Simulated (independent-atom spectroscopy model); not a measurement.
# Angle-resolved photoemission from 1.7 nm VO₂ on Si

Simulated: angle-resolved photoelectron peak ratio of a uniform film on a substrate, with effective attenuation lengths from TPP-2M inelastic mean free paths (nominal band gaps) corrected for elastic scattering by the single-scattering albedo, Dirac-Hartree-Slater cross sections, magic-angle geometry in the dipole approximation. Angles are from the surface normal. Film VO₂ (4.26 g/cm³) on Si (2.33 g/cm³), photon energy 5414.7 eV, peaks V 2s (film) and Si 1s (substrate).

Attenuation lengths: 6.96 nm for the film peak in the film, 5.39 nm for the substrate peak in the film and 6.42 nm in the substrate.

The ratio is R = R∞·[1 − exp(−d/(L_f cos θ))]/exp(−d/(L_s cos θ)), with L_f and L_s the first two lengths and R∞ = 0.2437 the ratio of the bulk signals, which holds the third.

| emission angle (°) | film/substrate ratio |
| --- | --- |
| 0 | 0.0724 |
| 10 | 0.0737 |
| 20 | 0.0780 |
| 30 | 0.0862 |
| 40 | 0.100 |
| 45 | 0.111 |
| 50 | 0.126 |
| 55 | 0.146 |
